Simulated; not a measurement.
Computed with DFT PBE, scalar-relativistic, plane waves, PAW. All cells share a 420 eV cutoff and Γ-centred k meshes spaced at most about 0.3 Å⁻¹ (about 0.25 or finer for metals, 2π included). No spin polarisation.

Temperature and zero-point effects are left out.

Two relaxed structures of LuHO:

1.

Space group P-6m2 (No. 187). a = 3.611 Å, b = 3.611 Å, c = 4.795 Å, α = 90.00°, β = 90.00°, γ = 120.00°
```tsv
atom	site	symmetry	x	y	z
Lu	1b	-6m2	0.0000	0.0000	0.5000
H	1e	-6m2	0.6667	0.3333	0.0000
O	1f	-6m2	0.6667	0.3333	0.5000
```

2.

Space group P-6m2 (No. 187). a = 3.495 Å, b = 3.495 Å, c = 2.880 Å, α = 90.00°, β = 90.00°, γ = 120.00°
```json
{"atom": "Lu", "site": "1b", "symmetry": "-6m2", "x": "0.0000", "y": "0.0000", "z": "0.5000"}
{"atom": "H", "site": "1c", "symmetry": "-6m2", "x": "0.3333", "y": "0.6667", "z": "0.0000"}
{"atom": "O", "site": "1e", "symmetry": "-6m2", "x": "0.6667", "y": "0.3333", "z": "0.0000"}
```

Question: Which form is favoured at zero pressure, and by what margin per atom?

Answer: Cell 1 is lower, by 17 meV/atom. Cell 1 has space group P-6m2 (No. 187), 18.0 Å³/atom and no gap on its mesh; cell 2 has space group P-6m2 (No. 187), 10.2 Å³/atom and no gap. Counting H or O atoms around Lu (for each partner element, those within 1.25 times its shortest distance or 1.15 times the sum of covalent radii, where it is the nearest in units of that sum or under 1.3; a plus sign parts groups by distance over the sum of covalent radii), cell 1 has Lu 3 and cell 2 has Lu 6+6. In cell 2, Lu has 6 H at 2.48 Å, 6 O at 2.48 Å and 2 Lu at 2.88 Å; around H lie 3 O at 2.02 Å and 6 Lu at 2.48 Å; around O lie 3 H at 2.02 Å and 6 Lu at 2.48 Å. Both come from invented guesses.

The k mesh leaves some 4 meV/atom of noise in the energy of each metallic cell. Weakly bound directions are ill-defined at this level, which has no dispersion term (P-6m2 at 18.0 Å³/atom), and this can change margins and order among such cells. With hydrogen, zero-point motion can shift such differences by 10 meV/atom or more. Cells relaxed within their symmetry can be saddle points.
